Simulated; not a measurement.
SiRu:
```
CELL_PARAMETERS angstrom
      4.70638     0.00000     0.00000
      0.00000     4.70638     0.00000
      0.00000     0.00000     4.70638
ATOMIC_POSITIONS crystal
  Si 0.16241 0.33759 0.66241
  Si 0.33759 0.66241 0.16241
  Si 0.66241 0.16241 0.33759
  Si 0.83759 0.83759 0.83759
  Ru 0.87054 0.62946 0.37054
  Ru 0.62946 0.37054 0.87054
  Ru 0.37054 0.87054 0.62946
  Ru 0.12946 0.12946 0.12946
```

x, y and z are the axes in which the lattice vectors are written.

### Question
Give the high-frequency dielectric tensor and the Born effective charge tensors of the independent atoms from DFPT, r²SCAN in a plane-wave PAW code.

### Answer

ε∞:
```
34.6  0.00  0.00
0.00  34.6  0.00
0.00  0.00  34.6
```
Z* of atom 1 (Si), rows: field, columns: displacement, in e:
```
 4.31  -0.39  -0.05
 0.05   4.31  -0.39
 0.39   0.05   4.31
```
Z* of atom 5 (Ru), rows: field, columns: displacement, in e:
```
-4.31  -0.52   0.43
-0.43  -4.31  -0.52
 0.52  -0.43  -4.31
```

Static charges for comparison (Bader): Si1 +0.77, Ru5 -0.77 e. Born charges measure polarisation by displacement and can exceed these by far.

Space group P2_13. Symmetry was held in the r²SCAN relaxation. No spin polarisation was allowed. Spin–orbit coupling is left out wherever it is not named.

Potentials: the earlier of the program's two PAW sets. The files were generated under PBE; for other functionals the program regenerates the frozen cores, and for LDA and PBEsol the local potential too.
